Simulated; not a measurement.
MgO in space group P3m1 (No. 156; Pearson symbol hP12) at seven volumes, r²SCAN (plane waves, PAW), shape and atoms relaxed at each. One row is withheld.

```json
[
 {"V (Å³/atom)": "10.803", "P (GPa)": "14.02", "gap on the k-mesh (eV)": "4.76"},
 {"V (Å³/atom)": "11.159", "P (GPa)": "?", "gap on the k-mesh (eV)": "?"},
 {"V (Å³/atom)": "11.516", "P (GPa)": "4.03", "gap on the k-mesh (eV)": "4.44"},
 {"V (Å³/atom)": "11.872", "P (GPa)": "0.00", "gap on the k-mesh (eV)": "4.28"},
 {"V (Å³/atom)": "12.228", "P (GPa)": "-3.48", "gap on the k-mesh (eV)": "4.12"},
 {"V (Å³/atom)": "12.584", "P (GPa)": "-6.48", "gap on the k-mesh (eV)": "3.97"},
 {"V (Å³/atom)": "12.940", "P (GPa)": "-9.07", "gap on the k-mesh (eV)": "3.82"}
]
```

**Question.** Fit the shown pressures and predict the withheld one.

**Answer.** Third-order Birch–Murnaghan: P = (3/2)B₀(x^(7/2) − x^(5/2))[1 + (3/4)(B′ − 4)(x − 1)] with x = (V₀/V)^(2/3). Least squares on the six rows gives V₀ = 11.872 Å³/atom, B₀ = 124.2 GPa, B′ = 3.80. At V = 11.159, x = 1.0422 and P = 8.65 GPa. The run itself gave 8.68 GPa.

**Question.** Do the same for the gap.

**Answer.** A parabola in y = ln(V/V₀) gives E_g = 4.28 + (-5.2)y + (-1)y² eV; at y = -0.0619 that is 4.60 eV. The run gave 4.60 eV.

The workflow started from a Materials Project entry (that database holds measured and hypothetical structures alike); the Crystallography Open Database copy checked does not list it. It is not the phase usual at ambient conditions (space group No. 225). The r²SCAN relaxation kept the symmetry of its start; whether a distortion lowers the energy is not shown.

Potentials: the earlier of the program's two PAW sets. The files were generated under PBE; for other functionals the program regenerates the frozen cores, and for LDA and PBEsol the local potential too.
